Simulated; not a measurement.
Consider the following.

CaSe:
```cif
data_CaSe
_chemical_formula_sum 'Ca1 Se1'
_space_group_name_H-M_alt 'P 1'
_space_group_IT_number 1
_cell_length_a 4.14958
_cell_length_b 4.14958
_cell_length_c 4.14958
_cell_angle_alpha 60.000
_cell_angle_beta 60.000
_cell_angle_gamma 60.000
loop_
_space_group_symop_operation_xyz
  'x, y, z'
loop_
_atom_site_label
_atom_site_type_symbol
_atom_site_fract_x
_atom_site_fract_y
_atom_site_fract_z
_atom_site_occupancy
Ca1 Ca 0.00000 0.00000 0.00000 1
Se1 Se 0.50000 0.50000 0.50000 1
```

This is the PBEsol-relaxed structure.

All from DFT-PBEsol with PAW potentials, unless another level is named. Estimate the Born charges (a third of the trace).

Ca +2.35, Se -2.35 e.

Predict the electronic dielectric constant ε∞ (DFPT).

5.84.

Space group Fm-3m (rock salt). The cell was relaxed with PBEsol under the symmetry of its start. Scalar-relativistic: spin–orbit coupling is off unless named, which matters more the heavier the elements.

Potentials: the later of the program's two PAW sets.
